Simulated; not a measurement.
Hf₂O₃ in space group P-4m2 (No. 115; Hf on 2g, O on 1a, O on 1b, O on 1d) at seven volumes, plane-wave PAW PBEsol, shape and atoms relaxed at each. One row is withheld.

| V (Å³/atom) | P (GPa) |
|---|---|
| 11.340 | 24.84 |
| 11.714 | 15.22 |
| 12.088 | 7.01 |
| 12.462 | 0.00 |
| 12.836 | -5.98 |
| 13.209 | ? |
| 13.583 | -15.42 |

Fit the shown pressures and predict the withheld one.

Third-order Birch–Murnaghan: P = (3/2)B₀(x^(7/2) − x^(5/2))[1 + (3/4)(B′ − 4)(x − 1)] with x = (V₀/V)^(2/3). Least squares on the six rows gives V₀ = 12.462 Å³/atom, B₀ = 215.2 GPa, B′ = 4.27. At V = 13.209, x = 0.9619 and P = -11.07 GPa. The run itself gave -11.08 GPa.

The start of the workflow was typed in or built on a structure type; neither database checked (COD, Materials Project) lists it. Whether it is the stable phase at ambient conditions was not checked. The PBEsol relaxation kept the symmetry of its start; whether a distortion lowers the energy is not shown. No spin polarisation was allowed. Spin–orbit coupling is left out wherever it is not named.

Potentials: the earlier of the program's two PAW sets. The files were generated under PBE; for other functionals the program regenerates the frozen cores, and for LDA and PBEsol the local potential too.
